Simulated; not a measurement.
GaN (rock salt, space group No. 225), PBEsol in a plane-wave PAW code: ε∞ = 8.22, cell volume 18.78 Å³. Infrared-active transverse modes:

| ω_TO (cm⁻¹) | oscillator strength S_xx (e²/amu) |
|---|---|
| 246.7 | 1.096 |

**Question.** Compute the static dielectric constant.

**Answer.** Each mode adds (4.921e7/V) S/ω²: 47.21. So ε0 = 55.4.

**Question.** What LO frequency does the Lyddane–Sachs–Teller relation give?

**Answer.** ω_LO = ω_TO √(ε0/ε∞) = 641 cm⁻¹.

Space group Fm-3m (rock salt). This is a known high-pressure phase of the composition, computed here at zero pressure and temperature. The PBEsol relaxation kept the symmetry of its start; phonons on a q-mesh show no instability. Scalar-relativistic: spin–orbit coupling is off unless named, which matters more the heavier the elements.

Potentials: the later of the program's two PAW sets.
